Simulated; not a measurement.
An input:

Input:
```yaml
crystal:
  lattice:
    - [2.2554371504, -3.7959786495, 0.0]
    - [2.2554371504, 3.7959786495, 0.0]
    - [0.0, 0.0, 4.45953174]
  atoms:
    - { symbol: Ga, position: [0.6556242313, 0.3443757687, 0.415614906] }
    - { symbol: Ga, position: [0.3443757687, 0.6556242313, 0.584385094] }
    - { symbol: Ga, position: [0.8443757687, 0.1556242313, 0.915614906] }
    - { symbol: Ga, position: [0.1556242313, 0.8443757687, 0.084385094] }
kpoints:
  mp_grid: { grid: [11, 11, 9] }
basis: { xc_grid: 2 }
hamiltonian:
  xc: pbesol
  pseudopotentials: { paw: { folder: ./paw }, kind: paw }
scf:
  occupations: { method: gaussian, width: 0.1 }
relax:
  f_tol: 0.01
  max_steps: 60
  cell: { stress_tol: 0.015 }
output: { eigenvalues: true }
```

Question: How many symmetry operations and irreducible k-points will the run report?

Answer: 8 operations, 180 of 1089 k-points.

Question: With a cutoff of 420 eV, how many plane waves at Γ?

Answer: 1517.

It took about 2.0 core-minutes (a rough figure) on shared server cores.

Space group Cmce (α-Ga). The cell was relaxed with PBEsol under the symmetry of its start.

Potentials: the earlier of the program's two PAW sets. The files were generated under PBE; for other functionals the program regenerates the frozen cores, and for LDA and PBEsol the local potential too.

The program is a plane-wave DFT code.
